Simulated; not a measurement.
MgS (zinc blende, F-43m), PBE in a plane-wave PAW code. The conduction-band minimum lies at Γ, with 1 equivalent valley. Second derivatives d²E/dk² of the lowest band at one valley (eV·Å²), along Cartesian directions:

```tsv
direction	d²E/dk²
[100]	29.63
[010]	29.63
[001]	29.63
[110]	29.63
[101]	29.63
[011]	29.63
```

Problem. Find the principal effective masses, the density-of-states mass and the conductivity mass.

Solution. Off-diagonal terms follow from H_xy = H[110] − (H_xx + H_yy)/2, and m*/mₑ = 7.620 eV·Å² over each eigenvalue: 0.26, 0.26, 0.26. One valley's DOS mass (m₁m₂m₃)^(1/3) = 0.26, conductivity mass 3/(Σ 1/mᵢ) = 0.26 mₑ.

Problem. What effective density of states Nc follows at 300 K for parabolic valleys?

Solution. Nc = 2.509e19 × 1 × (0.26)^(3/2) ≈ 3.3e18 cm⁻³.

Problem. With the computed static dielectric constant 6.72 (mean of the diagonal), estimate a hydrogenic donor's binding energy and radius.

Solution. E = 13.606 eV × 0.26/6.72² ≈ 78 meV; a = 0.529 Å × ε/m* ≈ 14 Å. Semilocal masses tend to be too small where the gap is.

Problem. With ε∞ = 4.04 and ω_LO = 416 cm⁻¹, what Fröhlich coupling constant follows?

Solution. α = (1/ε∞ − 1/ε0) √(m* × 13.606 eV/ħω_LO) = 0.82.

A made-up cell: these elements were put on the sites of a structure type; the Crystallography Open Database copy checked does not list it. COD files the formula under space group No. 225, so this cell is another polymorph or a model. Whether it is the stable phase at ambient conditions was not checked. Symmetry was held in the PBE relaxation; phonons on a q-mesh show no instability.

Potentials: the later of the program's two PAW sets.
